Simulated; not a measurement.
With LDA (plane waves, PAW), AlPt₃ in the Cu3Au type structure (Pm-3m) relaxes to a = 3.849 Å. Al has 12 nearest neighbours from 2.72 Å (cuboctahedral); Pt has 12 nearest neighbours from 2.72 Å (cuboctahedral). Against the elements it lies at -0.72 eV/atom, with no fitted shifts.

Electronic character: metallic (no gap).

The bulk modulus is 268 GPa. The relaxed-ion elastic constants in GPa are C11 = 382, C12 = 211, C44 = 135. The elastic constants imply a Debye temperature near 345 K. The highest mode at Γ lies at 225 cm⁻¹.

The workflow started from a Materials Project entry (that database holds measured and hypothetical structures alike); the Crystallography Open Database copy checked does not list it. Whether it is the stable phase at ambient conditions was not checked. The cell was relaxed with LDA under the symmetry of its start; its stability against distortions is not shown here. No spin polarisation was allowed. As this level gives no gap, shear constants depend on the k-mesh and smearing (Fermi–Dirac, 0.1 eV here). As this level gives no gap, phonon frequencies hold no LO–TO term and depend on the k-mesh and smearing (Fermi–Dirac, 0.1 eV here). The references are the lowest solids computed at this level, not always the standard phases. Scalar-relativistic: spin–orbit coupling is off unless named, which matters more the heavier the elements.

Potentials: the later of the program's two PAW sets.
